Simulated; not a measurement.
Values for one crystal, relaxed and computed with plane-wave PAW r²SCAN; other levels are named.

* **Volume per atom**: 10.59 Å³
* **Electronic character**: metallic (no gap)
* **Formation energy from the elements (no fitted shifts)**: -893 meV/atom
* **Highest zone-centre frequency**: 772 cm⁻¹
* **Debye temperature from the elastic constants**: 985 K
* **Bulk modulus (Birch–Murnaghan fit)**: 214 GPa
* **Pressure derivative B′**: 4.1

Pick the material that matches.
A. TiB, Pnma (Ti on 4c, B on 4c)
B. BN, CsCl type
C. AlBW, Cmcm (W on 4c, Al on 4c, B on 4c)
D. Ni2Ge, Pnma (Ni on 4c, Ni on 4c, Ge on 4c)

A, TiB, Pnma (Ti on 4c, B on 4c)

The workflow started from a Materials Project entry (that database holds measured and hypothetical structures alike); the Crystallography Open Database files this formula in space group No. 62, but the cells were not matched. Whether it is the stable phase at ambient conditions was not checked. Symmetry was held in the r²SCAN relaxation; its stability against distortions is not shown here. No spin polarisation was allowed. As this level gives no gap, shear constants depend on the k-mesh and smearing (Fermi–Dirac, 0.1 eV here). As this level gives no gap, phonon frequencies hold no LO–TO term and depend on the k-mesh and smearing (Fermi–Dirac, 0.1 eV here). The references are the lowest solids computed at this level, not always the standard phases.

Potentials: the later of the program's two PAW sets.
